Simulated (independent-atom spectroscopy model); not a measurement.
Calculated for a thin film: kinematic factor at the mean atomic weight, Rutherford cross section in the laboratory frame with L'Ecuyer screening, area = atoms × cross section. Energy loss, isotope splitting and nuclear resonances are left out, resolution is ideal, and atoms about as light as the ion give no peak. Conditions: 1.5 MeV ⁴He ions, scattering angle 160°.

Question: Every element of the compound shows at least one peak. Which elements are present, and in what ratio?

| energy (keV) | relative intensity |
| --- | --- |
| 1105 | 22.8 |
| 1232 | 100.0 |

In this model the signal per atom, relative to the largest, is 0.456 for the peak at 1105, 1.00 for the peak at 1232.

Answer: VSe₂. Assignments: 1105 V, 1232 Se. Intensity over signal per atom gives V 22.8/0.456 ≈ 50, Se 100.0/1.00 ≈ 100, in the ratio 1 : 2.
